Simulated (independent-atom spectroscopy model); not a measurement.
## InP: photoelectron survey

Material: InP, density 4.81 g/cm³ (nominal value). Peak areas are calculated for a homogeneous solid (computed cross sections, dipole angular factors, TPP-2M paths, tabulated binding energies of the elements, no chemical shifts). The TPP-2M gap parameter is 1.3 eV. The tabulated P 2p energy lies about 5 eV above that of elemental phosphorus, near the values of phosphates. Listed are full shells bound by more than 14 eV, with kinetic energy above 150 eV and area above 1 % of the strongest (a doublet is listed only if both partners pass the cuts on binding and kinetic energy, and then whole if its stronger partner passes 1 %); Auger lines and the 2s levels of N, O and F are left out, and shallow levels are bands in real solids.

Input settings:

```yaml
task: "xps"
elements: ["In", "P"]
counts: [1, 1]
density: 4.81   # g/cm^3
photon_energy: 1486.7   # eV
source_analyser_angle: 45   # deg
valence_electrons: 8
tpp_gap_parameter: 1.3   # eV
```

Conditions: photon energy 1486.7 eV, 45° between source and analyser.

```tsv
binding energy (eV)	assignment	relative intensity
16.9	In 4d5/2	13.2
17.7	In 4d3/2	9.1
73.5	In 4p	21.9
122.9	In 4s	6.2
135.3	P 2p3/2	7.5
136.2	P 2p1/2	3.8
189.3	P 2s	9.5
443.9	In 3d5/2	100.0
451.4	In 3d3/2	68.6
665.3	In 3p3/2	54.5
703.2	In 3p1/2	26.0
827.2	In 3s	15.6
```
